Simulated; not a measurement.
The relaxed structure here is a generated cell of TiSi2: the first start was made by placing the elements on the sites of a structure type, and the end was not matched to a known phase here, so it may be hypothetical. Known forms of TiSi2 include space group No. 63, 70.

A relaxed structure of TiSi2. Computed with r2SCAN (plane waves to 500 eV, PAW, scalar-relativistic).

```
CELL_PARAMETERS angstrom
     -1.91098     2.86912     3.98135
      1.91098    -2.86912     3.98135
      1.91098     2.86912    -3.98135
ATOMIC_POSITIONS crystal
  Ti 0.33633 0.08633 0.25000
  Ti 0.66367 0.91367 0.75000
  Si 0.90351 0.35487 0.54864
  Si 0.30623 0.35487 0.95136
  Si 0.69377 0.64513 0.04864
  Si 0.09649 0.64513 0.45136
```

Task: Determine the symmetry and give the standard cell with its independent sites.

Result: Space group Imma (No. 74); a = 3.822 Å, b = 5.738 Å, c = 7.963 Å, α = 90.00°, β = 90.00°, γ = 90.00°

```tsv
atom	site	symmetry	x	y	z
Ti	4e	mm2	0.0000	0.7500	0.0863
Si	8h	m..	0.0000	0.0486	0.3549
```

Task: Give the shortest distances between elements (the closest pairs, up to four, under 3.6 Å).

Result: Si–Si 2.31 Å; Si–Ti 2.61 Å; Ti–Ti 3.18 Å.

```yaml
volume_per_atom: 14.55 Å³
density: 3.96 g/cm³
band_gap: no gap (metallic)
Density of states at the Fermi level: about 0.44 states/eV/atom (0.05 eV Fermi–Dirac broadening, 15×15×15 k-mesh)
```

No spin polarisation in the result.

The run could not lose the symmetry of its start: the end is stationary, and may be a saddle point rather than a minimum.

It was reached from a disturbed copy of a P6/mmm (No. 191) cell, against which it lies -0.29 eV/atom.
